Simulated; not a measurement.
The start is a generated cell, NiSb built in the AFLOW prototype AB_hP8_186_ab_ab (B5, as in SiC). A full variable-cell relaxation at zero pressure is run with PBEsol (plane waves to 420 eV, PAW, scalar-relativistic). The first steps use a coarse 10×10×3 k-mesh.

The start:
```yaml
crystal:
  lattice:
    - [3.63298, 0.00000, 0.00000]
    - [-1.81649, 3.14625, 0.00000]
    - [0.00000, 0.00000, 11.89345]
  atoms:
    - { symbol: Ni, position: [0.00000, 0.00000, 0.00000] }
    - { symbol: Ni, position: [0.00000, 0.00000, 0.50000] }
    - { symbol: Ni, position: [0.66667, 0.33333, 0.75018] }
    - { symbol: Ni, position: [0.33333, 0.66667, 0.25018] }
    - { symbol: Sb, position: [0.00000, 0.00000, 0.81216] }
    - { symbol: Sb, position: [0.00000, 0.00000, 0.31216] }
    - { symbol: Sb, position: [0.66667, 0.33333, 0.56329] }
    - { symbol: Sb, position: [0.33333, 0.66667, 0.06329] }
```
Spin-polarised start, with parallel moments on Ni.

Q: How large is the pressure on the unrelaxed cell, and of which sign?

A: +42.5 GPa (positive: the cell is compressed).

Q: What is the largest force in the starting geometry, and on which atom (counted from 1)?

A: 0.15 eV/Å, on Ni3, Ni4, Sb7, Sb8 (atoms numbered as listed).

Q: How much energy is released per atom?

A: 0.84 eV/atom.

Q: How does the volume per atom move from start to end?

A: +10.1 %, from 16.99 to 18.71 Å³/atom.

Q: How do the shortest distances between atoms change?

A: The closest pairs of elements (up to four, under 3.6 Å), start → end: Ni–Sb 2.22 → 2.39 Å; Ni–Ni 3.63 → 2.74 Å; Sb–Sb 3.63 → 3.45 Å.

Q: What band gap does the relaxed structure have at this level?

A: Zero (metallic).

Q: What magnetic moments remain?

A: Zero (the starting moments vanished).

The space group stays P6₃mc (No. 186) (the run could not lower it), with 8 atoms in the primitive cell. Final values are on a 13×13×5 k-mesh of the relaxed cell. No spin polarisation in the result: the starting moments vanished. A magnetic state may lie lower.

The run could not lose the symmetry of its start, so the end can be a saddle point.

The relaxed structure here is a generated cell of NiSb: the first start was made by placing the elements on the sites of a structure type, and the end was not matched to a known phase here, so it may be hypothetical.
